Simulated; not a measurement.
NbN (rock salt) is sheared across one {100} plane: the third cell vector gains the shift, so faults repeat every 6.6 Å. The cut lies between planes 2.21 Å apart; the cell height is held.

```
NbN
1.0
    3.12630     0.00000     0.00000
    0.00000     3.12630     0.00000
    1.56315     1.56315     6.63188
N Nb
3 3
Direct
  0.00000   0.00000   0.83333
  0.33333   0.33333   0.16667
  0.66667   0.66667   0.50000
  0.50000   0.50000   0.83333
  0.83333   0.83333   0.16667
  0.16667   0.16667   0.50000
```

In-plane vectors a = (3.126, 0.000) Å, b = (0.000, 3.126) Å, area 9.77 Å². The shift is x·a + y·b, and the map repeats with period 1 in x and y. The shift is rigid: no atom relaxes. γ = [E(shift) − E(0)] / area.

Level of theory: PBE (plane waves to 420 eV, PAW, scalar-relativistic). k mesh 13×13×13 (Γ-centred), Fermi-Dirac smearing 0.05 eV. Energies are extrapolated to zero smearing. Points where atoms come too close for the PAW data are left out (x in tables, blank in figures). With partly filled bands, the k mesh leaves noise in γ, roughly 0.02 J/m² as judged from a few cases. Faults lie only 6.6 Å apart, and holding the cell height and the atoms raises γ above its relaxed value. NbN is run without spin polarisation. NbN was relaxed with its symmetry unable to fall. This is a high-temperature form of NbN. γ is measured from zero shift. The last digit holds for this mesh only.

γ (J/m²), with x across and y down:

| y \ x | 0.000 | 0.167 | 0.333 | 0.500 | 0.667 | 0.833 |
|---|---|---|---|---|---|---|
| 0.000 | 0.00 | 0.29 | 1.58 | 2.56 | 1.58 | 0.29 |
| 0.167 | 0.29 | 0.88 | 2.76 | x | 2.76 | 0.88 |
| 0.333 | 1.58 | 2.76 | x | x | x | 2.76 |
| 0.500 | 2.56 | x | x | x | x | x |
| 0.667 | 1.58 | 2.76 | x | x | x | 2.76 |
| 0.833 | 0.29 | 0.88 | 2.76 | x | 2.76 | 0.88 |

Where does the grid have local minima besides zero shift?

No grid point is one.

Stepping between nearest grid points (4 neighbours each), what is the highest γ met on the easiest way from zero shift to the shift a?

2.56 J/m².

(The slope of γ gives the shear force per area between the displaced halves; near zero shift its curvature is an elastic stiffness.)
